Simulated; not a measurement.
LaB$_{2}$ (MoSi2 or CaC2 type, space group No. 139) at seven volumes, PBEsol in a plane-wave PAW code, shape and atoms relaxed at each. One row is withheld.

| V (Å³/atom) | P (GPa) |
|---|---|
| 16.527 | 7.44 |
| 17.072 | 4.63 |
| 17.616 | 2.16 |
| 18.161 | 0.00 |
| 18.706 | -1.90 |
| 19.251 | -3.58 |
| 19.796 | ? |

Q: Fit the shown pressures and predict the withheld one.

A: Third-order Birch–Murnaghan: P = (3/2)B₀(x^(7/2) − x^(5/2))[1 + (3/4)(B′ − 4)(x − 1)] with x = (V₀/V)^(2/3). Least squares on the six rows gives V₀ = 18.161 Å³/atom, B₀ = 67.61 GPa, B′ = 3.31. At V = 19.796, x = 0.9442 and P = -5.05 GPa. The run itself gave -5.02 GPa.

Space group I4/mmm (MoSi2 or CaC2 type). The start of the workflow was typed in or built on a structure type; neither database checked (COD, Materials Project) lists it. Whether it is the stable phase at ambient conditions was not checked. Symmetry was held in the PBEsol relaxation; whether a distortion lowers the energy is not shown. Its formation energy is positive at this level, so the cell may be metastable or incomplete. Scalar-relativistic: spin–orbit coupling is off unless named, which matters more the heavier the elements.

Potentials: the earlier of the program's two PAW sets. The files were generated under PBE; for other functionals the program regenerates the frozen cores, and for LDA and PBEsol the local potential too.
